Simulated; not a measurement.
MgI2:
Space group P-3m1 (No. 164); a = b = 4.1863 Å, c = 7.1746 Å, α = β = 90.00°, γ = 120.00°

```csv
atom,site,symmetry,x,y,z
Mg,1a,-3m.,0.0000,0.0000,0.0000
I,2d,3m.,0.3333,0.6667,0.2322
```

Relaxed with DFT-r²SCAN with PAW potentials. Indices refer to the conventional cell of P-3m1, a = 4.1863 Å, b = 4.1863 Å, c = 7.1746 Å, α = 90.00°, β = 90.00°, γ = 120.00°.

Q: Simulate the powder diffraction pattern (Cu Kα, λ = 1.54184 Å; lines above 1 %) up to 2θ = 90°.

A: Simulated powder pattern, Cu Kα, λ = 1.54184 Å (kinematic, ideal powder, no thermal factors, no anomalous dispersion; the 30 strongest lines at most, above 1 %, up to 2θ = 90°):

```tsv
2θ (°)	d (Å)	I/Imax (%)	hkl
12.34	7.175	7.3	(0001)
24.55	3.625	14	(1 0 -1 0)
24.82	3.587	22	(0002)
27.57	3.236	100	(0 1 -1 1)+(1 0 -1 1)
35.19	2.550	27	(0 1 -1 2)+(1 0 -1 2)
43.22	2.093	24	(1 1 -2 0)
45.12	2.009	1.6	(1 1 -2 1)
45.43	1.996	25	(1 0 -1 3)+(0 1 -1 3)
50.34	1.813	2.0	(2 0 -2 0)
50.48	1.808	19	(1 1 -2 2)
50.91	1.794	4.0	(0004)
52.03	1.758	17	(2 0 -2 1)+(0 2 -2 1)
56.91	1.618	6.6	(2 0 -2 2)+(0 2 -2 2)
57.31	1.608	4.4	(0 1 -1 4)+(1 0 -1 4)
64.50	1.445	8.7	(0 2 -2 3)+(2 0 -2 3)
68.47	1.370	1.6	(2 1 -3 0)
68.95	1.362	9.7	(1 1 -2 4)
69.89	1.346	14	(1 2 -3 1)+(2 1 -3 1)
70.59	1.334	5.1	(1 0 -1 5)+(0 1 -1 5)
74.06	1.280	6.0	(1 2 -3 2)+(2 1 -3 2)
74.41	1.275	2.1	(2 0 -2 4)+(0 2 -2 4)
79.27	1.208	4.0	(3 0 -3 0)
80.84	1.189	9.3	(2 1 -3 3)+(1 2 -3 3)
81.29	1.184	2.4	(1 1 -2 5)
84.62	1.145	4.4	(3 0 -3 2)+(0 3 -3 2)
85.51	1.136	2.9	(0 1 -1 6)+(1 0 -1 6)
86.50	1.125	3.1	(0 2 -2 5)+(2 0 -2 5)
```

The r²SCAN relaxation kept the symmetry of its start. A crystal of weakly bound layers computed without a dispersion correction: the cell and the soft elastic constants depend strongly on that. Spin–orbit coupling is left out wherever it is not named.

Potentials: the later of the program's two PAW sets.
